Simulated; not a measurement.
A: hypothetical WGe₂ (fluorite type, space group Fm-3m), a = 6.126 Å, b = 6.126 Å, c = 6.126 Å, α = 90.00°, β = 90.00°, γ = 90.00°
B: GaAs (zinc blende), a = b = c = 5.7456 Å, α = β = γ = 90.00°
C: Ir (fcc, Cu type), a = b = c = 3.8708 Å, α = β = γ = 90.00°
D: InAs (zinc blende), a = 6.187 Å, b = 6.187 Å, c = 6.187 Å, α = 90.00°, β = 90.00°, γ = 90.00°
E: Cs₂AgBiBr₆ (double-perovskite type, space group Fm-3m), a = 11.477 Å, b = 11.477 Å, c = 11.477 Å, α = 90.00°, β = 90.00°, γ = 90.00°

Scan: energy against volume (even scaling of the relaxed cell, symmetry kept). One method and one kind of scan serve all of them; meshes and ranges differ. All were relaxed with their symmetry unable to fall. At this level the bands of InAs touch or barely overlap; measurements give the solid a gap. Ir is run without spin polarisation. Spin-orbit coupling is left out. WGe2 is run without spin polarisation. WGe2 was placed on the fluorite prototype; in this space group it isn't among the measured cells at hand, so it is a hypothetical phase, unless it forms under other conditions.

**Question.** Order them by bulk modulus (fitted) (highest first) at the level PBE (plane waves to 420 eV, PAW, scalar-relativistic).

**Answer.** C (346 GPa), A (119 GPa), B (60.4 GPa), D (48.3 GPa), E (20.5 GPa)

(Under strain, the slope of the energy per volume gives the stress and its curvature an elastic modulus.)
